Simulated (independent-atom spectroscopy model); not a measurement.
**Ion backscattering of Sm₃CuSnSe₇**

Material: Sm₃CuSnSe₇, density 6.474 g/cm³ (from a DFT-relaxed cell). Calculated for a thin film: kinematic factor at the mean atomic weight, Rutherford cross section in the laboratory frame with L'Ecuyer screening, area = atoms × cross section. Energy loss, isotope splitting and nuclear resonances are left out, resolution is ideal, and atoms about as light as the ion give no peak.

Conditions: 2 MeV ⁷Li ions, scattering angle 150°.

| energy (keV) | assignment | relative intensity | kinematic factor | cross section (b/sr) |
| --- | --- | --- | --- | --- |
| 1322 | Cu | 7.3 | 0.6611 | 2.74 |
| 1434 | Se | 70.2 | 0.7171 | 3.79 |
| 1604 | Sn | 21.7 | 0.8018 | 8.20 |
| 1680 | Sm | 100.0 | 0.8401 | 12.6 |

Question: How do the shares of the listed intensity compare with the atomic fractions?

Answer: Sm: 50.2 % of the intensity, 25.0 % of the atoms; Se: 35.2 % of the intensity, 58.3 % of the atoms; Sn: 10.9 % of the intensity, 8.3 % of the atoms; Cu: 3.6 % of the intensity, 8.3 % of the atoms. The Rutherford cross section grows roughly as Z².
